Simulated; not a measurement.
With LDA in a plane-wave PAW code, NbN in the NiAs type structure (P6_3/mmc) relaxes to a = 2.943 Å, c = 5.473 Å. Nb has 6 nearest neighbours from 2.18 Å (trigonal prismatic); N has 6 nearest neighbours from 2.18 Å (octahedral). Its formation energy from the elements is -1.49 eV/atom, with no fitted shifts.

Electronic character: metallic (no gap).

An equation-of-state fit gives a bulk modulus of 358 GPa. The relaxed-ion elastic constants in GPa are C11 = 646, C12 = 234, C13 = 194, C33 = 691, C44 = 223. The elastic constants imply a Debye temperature near 768 K. The highest mode at Γ lies at 674 cm⁻¹.

The workflow started from a Materials Project entry (that database holds measured and hypothetical structures alike); the Crystallography Open Database files this formula in space group No. 194, but the cells were not matched. It is not the phase usual at ambient conditions (space group No. 225). The LDA relaxation kept the symmetry of its start; of distortions, only those at the zone centre were tested. No spin polarisation was allowed. As this level gives no gap, shear constants depend on the k-mesh and smearing (Fermi–Dirac, 0.1 eV here). As this level gives no gap, phonon frequencies hold no LO–TO term and depend on the k-mesh and smearing (Fermi–Dirac, 0.1 eV here). The references are the lowest solids computed at this level, not always the standard phases (solids in place of the gases). Spin–orbit coupling is left out wherever it is not named.

Potentials: the later of the program's two PAW sets.
